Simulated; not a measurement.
SnS2 (CdI2 type)

```xyz
3
Lattice="3.6607 0.0000 0.0000 -1.8303 3.1703 0.0000 0.0000 0.0000 5.9652" Properties=species:S:1:pos:R:3 pbc="T T T"
Sn     0.0000     0.0000     0.0000
S      0.0000     2.1135     1.4645
S      1.8303     1.0568     4.5006
```

Two coordinates are scanned: the volume, and the ratio of the stretch along z (the conventional c axis) to the stretch across it. Atoms keep their fractional coordinates.

Computed with r2SCAN+rVV10 (plane waves to 500 eV, PAW, scalar-relativistic). k mesh 10×10×6 (Γ-centred), Fermi-Dirac smearing 0.05 eV. E stands for the smeared free energy. As the atoms are clamped, bonds stretch with the cell, which overstates energies and stresses. SnS2 was relaxed with its symmetry unable to fall. ΔE is measured from the relaxed starting cell.

Q: Estimate the ΔE (meV/atom) for all points of the grid V/V₀ = 0.920, 0.960, 1.000, 1.040, 1.080 by (c/a)/(c/a)₀ = 0.960, 0.980, 1.000, 1.020, 1.040.

A: ΔE (meV/atom), with V/V₀ across and (c/a)/(c/a)₀ down:

| (c/a)/(c/a)₀ \ V/V₀ | 0.920 | 0.960 | 1.000 | 1.040 | 1.080 |
|---|---|---|---|---|---|
| 0.960 | 47.9 | 14.9 | 6.2 | 16.6 | 42.4 |
| 0.980 | 45.3 | 11.2 | 1.6 | 11.3 | 36.4 |
| 1.000 | 45.6 | 10.5 | 0.0 | 9.0 | 33.5 |
| 1.020 | 48.9 | 12.9 | 1.6 | 9.9 | 33.8 |
| 1.040 | 55.3 | 18.4 | 6.3 | 13.9 | 37.2 |

(A scan under strain: stresses follow from slopes of the energy per volume, elastic moduli from its curvatures.)
